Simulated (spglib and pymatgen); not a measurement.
This cell was written in a non-standard basis with a shifted origin.

```
SiRu
1.0
    2.28486    -1.42588     1.11804
   -1.78880     0.18752    -3.71114
    3.53152     2.03443     2.98340
Ru Si
1 1
Direct
  0.99289   0.40858   0.49822
  0.99289   0.40858   0.99822
```

**Question.** Reduce this cell to its standard setting and name the space group.

**Answer.** Cubic, point group m-3m, Pearson symbol cP2, CsCl type structure; the primitive cell holds 2 atoms. Sites, in one of the equivalent choices of origin:

Space group Pm-3m (No. 221); a = 2.9161 Å, b = 2.9161 Å, c = 2.9161 Å, α = 90.00°, β = 90.00°, γ = 90.00°

```
atom  site  symmetry       x       y       z
----  ----  --------  ------  ------  ------
Si      1b      m-3m  0.5000  0.5000  0.5000
Ru      1a      m-3m  0.0000  0.0000  0.0000
```

The structure is the DFT-relaxed one (GGA, GGA+U or r2SCAN) of Materials Project entry mp-381. (spglib and pymatgen; tolerance 0.01 Å.)
